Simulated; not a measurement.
A run. Input:

Input:
```yaml
crystal:
  lattice:
    - [2.7000001774, 0.0, 0.0]
    - [-1.3500000887, 2.3382687439, 0.0]
    - [0.0, 0.0, 4.2768]
  atoms:
    - { symbol: Ru, position: [0.3333333333, 0.6666666667, 0.75] }
    - { symbol: Ru, position: [0.6666666667, 0.3333333333, 0.25] }
kpoints:
  mp_grid: { grid: [14, 14, 8] }
basis: { xc_grid: 2 }
hamiltonian:
  xc: lda
  pseudopotentials: { kind: paw }
scf:
  occupations: { method: gaussian, width: 0.1 }
relax:
  f_tol: 0.02
  max_steps: 150
  cell: {}
output: { eigenvalues: true }
```

Output (shortened):

```
Pseudopotential: Ru, paw, valence charge 16
Functional definition: SPW92
Crystal: 2 atoms, lattice volume = 27.001 Å³
Basis set: ecut = 420 eV, 537 PW (Γ), exchange–correlation on 40×40×60 points (8 copies of the dense FFT grid, shifted against one another)
Bands: 20, of which v1, the nominal top of the filled ones, is band 16 counted from 1 (15 counted from 0)
Symmetry: 24 space group operations
Space group: P63/mmc (ITA 194), of the structure as read, at distance tolerance 3.0e-5 Å
k-points: 120 of 1568
SCF 1 converged in 6 iterations: F = -11516.560945 eV  dr2 = 2.11e-9
relax step   1: F+E_penalty+E_count = -11516.56094539 eV  Δ(F+E_penalty+E_count) = +0.000e0 eV  max|allowed force component| = 1.850e-17 eV/Å  Δτ_max = 0.0000 Å  P = -10.571 GPa  Ω = 27.001 Å³  (6 SCF iters, dr2 threshold 1.00e-7 eV, accepted)
Crystal: 2 atoms, lattice volume = 25.279 Å³
Basis set: ecut = 420 eV, 511 PW (Γ), exchange–correlation on 40×40×60 points (8 copies of the dense FFT grid, shifted against one another)
SCF 2 converged in 6 iterations: F = -11516.551678 eV  dr2 = 1.18e-10
relax step   2: F+E_penalty+E_count = -11516.55167807 eV  Δ(F+E_penalty+E_count) = +9.267e-3 eV  max|allowed force component| = 7.633e-17 eV/Å  Δτ_max = 0.0000 Å  P = +13.994 GPa  Ω = 25.279 Å³  energy of the carried Pulay correction = +3.136e-4 eV  (6 SCF …
Crystal: 2 atoms, lattice volume = 26.234 Å³
SCF 3 converged in 7 iterations: F = -11516.589503 eV  dr2 = 1.65e-12
relax step   3: F+E_penalty+E_count = -11516.58950290 eV  Δ(F+E_penalty+E_count) = -2.856e-2 eV  max|allowed force component| = 5.320e-17 eV/Å  Δτ_max = 0.0000 Å  P = -0.741 GPa  Ω = 26.234 Å³  energy of the carried Pulay correction = +1.371e-4 eV  (7 SCF iters, accepted)
Crystal: 2 atoms, lattice volume = 26.178 Å³
SCF 4 converged in 6 iterations: F = -11516.589642 eV  dr2 = 1.91e-13
relax step   4: F+E_penalty+E_count = -11516.58964210 eV  Δ(F+E_penalty+E_count) = -1.392e-4 eV  max|allowed force component| = 6.708e-17 eV/Å  Δτ_max = 0.0000 Å  P = +0.047 GPa  Ω = 26.178 Å³  energy of the carried Pulay correction = +1.473e-4 eV  (6 SCF …
Crystal: 2 atoms, lattice volume = 26.181 Å³
SCF 5 converged in 6 iterations: F = -11516.589642 eV  dr2 = 1.61e-15
relax step   5: F+E_penalty+E_count = -11516.58964200 eV  Δ(F+E_penalty+E_count) = +9.406e-8 eV  max|allowed force component| = 7.170e-17 eV/Å  Δτ_max = 0.0000 Å  P =  0.000 GPa  Ω = 26.181 Å³  energy of the carried Pulay correction = +1.467e-4 eV  (6 SCF …
Crystal: 2 atoms, lattice volume = 26.181 Å³
Basis set: ecut = 420 eV, 537 PW (Γ), exchange–correlation on 36×36×60 points (8 copies of the dense FFT grid, shifted against one another)
SCF 6 converged in 8 iterations: F = -11516.589516 eV  dr2 = 3.24e-18
relax step   6: F+E_penalty+E_count = -11516.58951559 eV  Δ(F+E_penalty+E_count) = +1.264e-4 eV  max|allowed force component| = 9.252e-17 eV/Å  Δτ_max = 0.0000 Å  P = -0.004 GPa  Ω = 26.181 Å³  stress off target by 4.58e-3 GPa  SCF on the basis re-selected at …
SCF converged after 8 iterations
Stability not checked: this state was not tested for a lower state beside it, because too few of the mixer's solves of this state at the end of the SCF gave a …
Free energy (F): -11516.589516 eV
Harris-Foulkes:  -11516.589516 eV  (|F-HF|=1.82e-12)
Internal energy: -11516.579277 eV  (E = F + TS)
E sigma→0 (E₀):  -11516.584396 eV
Entropy (-TS):   -0.010238 eV (-5.119 meV/atom)
Fermi energy:    24.272551 eV
--- Per-component energies (eV) ---
  E_band       = -83.943343
  E_kinetic    = 1031.530895
  E_local      = -2449.313420  (includes V_loc(G=0)·N_el)
  E_nonlocal   = 696.714482
  E_hartree    = 783.012417
  E_xc         = -380.347758
  E_vxc        = -479.476249  (∫ρ·V_xc dr)
  E_paw        = -6682.650110  (= ΣΔE_a)
  E_vpaw       = -449.423387  (= ΣTr[D̂ρ^β])
  E_aug_tail   = -0.000500  (compensation charges beyond the density's cutoff)
  E_ewald      = -4516.668654
  E_core_change = 1.143370  (= ΣΔE_core)
  E_smearing   = -0.010238  (= −TS)
  E_closure    = 0.000000  (closes the sum)
  Σ components = -11516.589516   (vs F -11516.589516, Δ=0.00e0)
--- Forces (eV/Å), atoms counted from 1 ---
  atom   1  Ru     0.00000000     0.00000000     0.00000000
  atom   2  Ru     0.00000000     0.00000000     0.00000000
  max |Σ_I F_I| component: 9.25e-18 eV/Å
--- Stress (GPa, compression-positive) ---
       -0.003643       0.000000       0.000000
        0.000000      -0.003643       0.000000
        0.000000       0.000000      -0.004581
  P = ⅓ Tr σ = -0.0040 GPa (-0.040 kbar)
--- Band table (eV; the first three rows and the last of 120) ---
  k-point 0: bands = ["-48.7934", "-48.5486", "-19.4186", "-18.3501", "-18.3501", "-18.1546", "-18.1546", "-18.1075", "16.0198", "17.7470", "21.5173", "21.5173", "21.7387", "22.2532", "22.2532", "22.7793", "22.7793", "25.5409", "25.5409", "25.6438"]
  k-point 1: bands = ["-48.7842", "-48.5581", "-19.3711", "-18.3428", "-18.3428", "-18.1621", "-18.1621", "-18.1601", "16.2024", "17.8109", "21.4086", "21.4086", "21.6459", "22.1418", "22.1418", "23.0361", "23.0361", "25.0528", "25.5543", "25.5543"]
  k-point 2: bands = ["-48.7581", "-48.5850", "-19.2349", "-18.3217", "-18.3217", "-18.3086", "-18.1835", "-18.1835", "16.7139", "17.9721", "21.2598", "21.2598", "21.4191", "21.8727", "21.8727", "23.6062", "23.6062", "23.7339", "25.5195", "25.5195"]
  k-point 119: bands = ["-48.5331", "-48.5331", "-19.1514", "-19.1514", "-18.8156", "-18.8156", "-18.3303", "-18.3303", "19.1862", "19.1862", "20.0390", "20.0390", "21.4264", "21.4264", "23.0752", "23.0752", "25.6155", "25.6155", "32.5499", "32.5499"]
--- Relaxed structure (5 steps of the walk, 4 accepted, 1 SCFs on fresh bases) ---
  F+E_penalty+E_count = -11516.58951559 eV   max|allowed force component| = 9.252e-17 eV/Å   (the final SCF, on the basis selected at the relaxed cell)
  cell:  # Å, volume = 26.1809 Å³
    - [2.676241326513645, 0.0, 0.0]
    - [-1.3381206632568226, 2.3176929754185815, 0.0]
    - [0.0, 0.0, 4.2208890913353025]
  atoms:
    - { symbol: Ru, position: [0.3333333333333333, 0.6666666666666666, 0.7499999999999999] }
    - { symbol: Ru, position: [0.6666666666666666, 0.3333333333333333, 0.25] }
```

Cost: very roughly 25 core-seconds on shared cores.

Space group P6_3/mmc (hcp (Mg type)). The LDA relaxation kept the symmetry of its start. No spin polarisation was allowed. Spin–orbit coupling is left out wherever it is not named.

Potentials: the later of the program's two PAW sets.

The program is a plane-wave DFT code.
